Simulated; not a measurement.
LaAs:
```
CELL_PARAMETERS angstrom
      0.00000     3.09730     3.09730
      3.09730     0.00000     3.09730
      3.09730     3.09730     0.00000
ATOMIC_POSITIONS crystal
  La 0.00000 0.00000 0.00000
  As 0.50000 0.50000 0.50000
```

Relaxed with PBE.

Q: Which orbitals make up the states near the Fermi level in plane-wave PAW PBE?

A: Within 0.5 eV of the Fermi level: As 4p 57 %, La 5d 29 %, La 4f 11 %. Projections are on Löwdin-orthogonalised atomic valence shells; empty p or d shells of many metals are not among them.

Q: Tabulate the density of states.

A: States/eV per cell of 2 atoms, in 0.25 eV bins, energy from the Fermi level.

| E (eV) | total | La 4f | As 4p | La 5d |
|---|---|---|---|---|
| -7.85 | 0.00 | 0.00 | 0.00 | 0.00 |
| -7.60 | 0.00 | 0.00 | 0.00 | 0.00 |
| -7.35 | 0.00 | 0.00 | 0.00 | 0.00 |
| -7.10 | 0.00 | 0.00 | 0.00 | 0.00 |
| -6.85 | 0.00 | 0.00 | 0.00 | 0.00 |
| -6.60 | 0.00 | 0.00 | 0.00 | 0.00 |
| -6.35 | 0.00 | 0.00 | 0.00 | 0.00 |
| -6.10 | 0.00 | 0.00 | 0.00 | 0.00 |
| -5.85 | 0.00 | 0.00 | 0.00 | 0.00 |
| -5.60 | 0.00 | 0.00 | 0.00 | 0.00 |
| -5.35 | 0.00 | 0.00 | 0.00 | 0.00 |
| -5.10 | 0.00 | 0.00 | 0.00 | 0.00 |
| -4.85 | 0.00 | 0.00 | 0.00 | 0.00 |
| -4.60 | 0.00 | 0.00 | 0.00 | 0.00 |
| -4.35 | 0.00 | 0.00 | 0.00 | 0.00 |
| -4.10 | 0.00 | 0.00 | 0.00 | 0.00 |
| -3.85 | 0.00 | 0.00 | 0.00 | 0.00 |
| -3.60 | 0.00 | 0.00 | 0.00 | 0.00 |
| -3.35 | 0.00 | 0.00 | 0.00 | 0.00 |
| -3.10 | 0.12 | 0.00 | 0.06 | 0.03 |
| -2.85 | 0.55 | 0.00 | 0.29 | 0.15 |
| -2.60 | 1.23 | 0.01 | 0.67 | 0.32 |
| -2.35 | 1.73 | 0.02 | 0.98 | 0.42 |
| -2.10 | 1.73 | 0.03 | 1.03 | 0.39 |
| -1.85 | 1.15 | 0.02 | 0.71 | 0.25 |
| -1.60 | 2.74 | 0.03 | 1.64 | 0.95 |
| -1.35 | 5.07 | 0.08 | 3.21 | 1.57 |
| -1.10 | 4.53 | 0.11 | 2.87 | 1.34 |
| -0.85 | 2.39 | 0.12 | 1.47 | 0.72 |
| -0.60 | 1.70 | 0.14 | 1.09 | 0.42 |
| -0.35 | 0.88 | 0.11 | 0.60 | 0.15 |
| -0.10 | 0.18 | 0.03 | 0.12 | 0.02 |
| 0.15 | 0.10 | 0.01 | 0.02 | 0.08 |
| 0.40 | 0.25 | 0.02 | 0.05 | 0.18 |
| 0.65 | 0.42 | 0.05 | 0.07 | 0.29 |
| 0.90 | 0.62 | 0.10 | 0.08 | 0.41 |
| 1.15 | 0.86 | 0.18 | 0.09 | 0.55 |
| 1.40 | 1.24 | 0.36 | 0.10 | 0.73 |
| 1.65 | 1.76 | 0.71 | 0.11 | 0.86 |
| 1.90 | 2.42 | 1.27 | 0.08 | 0.95 |
| 2.15 | 3.53 | 2.44 | 0.04 | 0.92 |
| 2.40 | 14.58 | 13.33 | 0.02 | 0.98 |

Space group Fm-3m (rock salt). The workflow started from a Materials Project entry (that database holds measured and hypothetical structures alike); the Crystallography Open Database files this formula in space group No. 225, but the cells were not matched. Whether it is the stable phase at ambient conditions was not checked. The PBE relaxation kept the symmetry of its start; its stability against distortions is not shown here. A small band overlap can be real or an error of a semilocal functional. Scalar-relativistic: spin–orbit coupling is off unless named, which matters more the heavier the elements.

Potentials: the later of the program's two PAW sets.
